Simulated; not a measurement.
With HSE06 in a plane-wave PAW code, CdS in the rock salt structure (Fm-3m) relaxes to a = 5.454 Å. Cd has 6 nearest neighbours from 2.73 Å (octahedral); S has 6 nearest neighbours from 2.73 Å (octahedral).

The Kohn–Sham gap is 1.23 eV (indirect).

The bulk modulus is 80.8 GPa. Bader charges are Cd +1.04, S -1.04 e.

This is a known high-pressure phase of the composition, computed here at zero pressure and temperature. The cell was relaxed with HSE06 under the symmetry of its start; whether a distortion lowers the energy is not shown. The hybrid was solved on a coarse mesh, the path and, where they were found, the r²SCAN edge points; its band edges are the extreme levels among these. Spin–orbit coupling is left out wherever it is not named.

Potentials: the later of the program's two PAW sets.
